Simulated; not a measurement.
**How far is this B2SbAs from the hull?**

Theory: DFT PBE, scalar-relativistic, plane waves, PAW. Settings: cutoff 420 eV, Γ-centred meshes spaced at most about 0.3 Å⁻¹, and about 0.25 Å⁻¹ or finer for metals (2π included), Gaussian smearing. No spin polarisation.

The zero of energy is the elements' standard structures at the same level; no fitted shifts are applied.

These are static total energies at zero pressure. Spin–orbit coupling, which can matter for Sb, is left out. The reference form of As is held partly by dispersion forces, which this level lacks.

The competitors are the elements and 3 reference phases of this chemical system (from databases or known types: B6As, BAs, SbAs), relaxed at the same level; other known phases may be missing.

The candidate was reached from: Janus sheet of the AsP type. The sheet is periodic along a and b; c holds vacuum.

```xyz
4
Lattice="3.3759 0.0000 0.0000 0.0000 4.2307 0.0000 0.0000 0.0000 28.2965" Properties=species:S:1:pos:R:3 pbc="T T F"
B     0.0000    0.7342    7.9360
B     0.0000    3.7047    8.9571
Sb    1.6879    2.3406    9.7366
As    1.6879    1.6818    7.1302
```

The lowest competing mixture at this composition:

```csv
phase,space group,source,share of atoms,ΔE_f (eV/atom)
Sb,-,element,0.0833,-0.0015
B6As,R-3m (No. 166),Materials Project,0.5833,-0.174
SbAs,R3m (No. 160),Materials Project,0.3333,-0.010
```

The lowest database cell of Sb (-0.0015) lies slightly below the reference, hence the non-zero entry.

Question: What are the hull's energy here, the candidate's formation energy and its margin?

Answer: The hull lies at -0.105 eV/atom, the weighted sum of the last column. The candidate has 0.763 eV/atom, which is 0.87 eV/atom above it. The rivals are bulk phases, so the margin includes the cost of making a free sheet. It holds B–B pairs (shortest 1.62 Å).
